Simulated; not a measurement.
A 6-atom cell of SeI2 (P4_2/mnm) from a materials database, relaxed with r2SCAN+rVV10, was run in a PAW code under altered settings. All numbers are computed, without spin polarisation but where a row says otherwise.

```xyz
6
Lattice="7.9814 0.0000 0.0000 0.0000 7.9814 0.0000 0.0000 0.0000 3.8873" Properties=species:S:1:pos:R:3 pbc="T T T"
Se    0.0000    0.0000    0.0000
Se    3.9907    3.9907    1.9437
I     2.5603    2.5603    0.0000
I     5.4211    5.4211    0.0000
I     1.4304    6.5510    1.9437
I     6.5510    1.4304    1.9437
```

The base run's other keys:
```yaml
kpoints:
  mp_grid: { grid: [2, 2, 4] }
hamiltonian:
  xc: hse06
scf:
  occupations: { method: fixed }
  n_extra_bands: 5
```

It takes 19 iterations with 4869 plane waves at 420 eV and 9 k points, and leaves a mean stress of +0.10 GPa. The gap over this mesh is 1.767 eV. It ran on 4 threads of Intel(R) Xeon(R) Processor @ 2.50GHz (Skylake/Cascade Lake) (shared host).

Outcomes, with energy and stress as changes against the base:
```csv
setting,outcome,ΔF (meV/atom),Δ mean stress (GPa),gap on the mesh (eV),iterations,wall time
"PBE hybrid, exx coeff 0.5, unscreened",converged,–,-1.0,4.103,22,2.2 min
scf.occupations: gaussian 0.2,converged,0.0,0.0,1.767,20,120 s
```
A dash marks a value that wasn't obtained or can't be compared. Stress is positive in compression. The base took 2 min. The base's mesh is coarse for a hybrid, so its own values aren't converged.

- PBE hybrid, exx coeff 0.5, unscreened. That is 50 % exact exchange, at all ranges, against HSE06's 25 % screened at 0.208 1/Å. The mean stress moves by -1.0 GPa and the gap on the mesh by +2.336 eV (to 4.103). Totals of different functionals aren't comparable.

Within 1 meV an atom, 0.1 GPa and 0.005 eV of the base stay: scf.occupations: gaussian 0.2.

Spin-orbit coupling is left out, which matters wherever the heavy atoms make up the band edges.

The program warns that its thresholds are loose for a hybrid's stress.

The meshes of the hybrids are coarse, so their gaps aren't converged to the digits shown.
